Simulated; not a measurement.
A starting guess for SiGe:

```
CELL_PARAMETERS angstrom
      4.01095     0.00000     0.00000
     -2.00547     3.47358     0.00000
      0.00000     0.00000     6.56901
ATOMIC_POSITIONS crystal
  Ge 0.66667 0.33333 0.00000
  Ge 0.33333 0.66667 0.50000
  Si 0.66667 0.33333 0.62520
  Si 0.33333 0.66667 0.12520
```

Q: What pressure and largest force component does PBEsol in a plane-wave PAW code find here?

A: -5.1 GPa and 0.04 eV/Å.

Q: Cell and atoms are relaxed under the start's symmetry. What changes?

A: The volume shrinks by 7.2 % and the energy changes by -29 meV/atom; space group P6_3mc. Structure at the end of this first relaxation, on a coarse k-mesh:
```
CELL_PARAMETERS angstrom
      3.90137     0.00000     0.00000
     -1.95069     3.37869     0.00000
      0.00000     0.00000     6.44019
ATOMIC_POSITIONS crystal
  Ge 0.66667 0.33333 0.99971
  Ge 0.33333 0.66667 0.49971
  Si 0.66667 0.33333 0.62549
  Si 0.33333 0.66667 0.12549
```

A made-up cell: these elements were put on the sites of a structure type; the Crystallography Open Database copy checked does not list it. Whether it is the stable phase at ambient conditions was not checked. The cell was relaxed with PBEsol under the symmetry of its start; its stability against distortions is not shown here.

Potentials: the later of the program's two PAW sets.
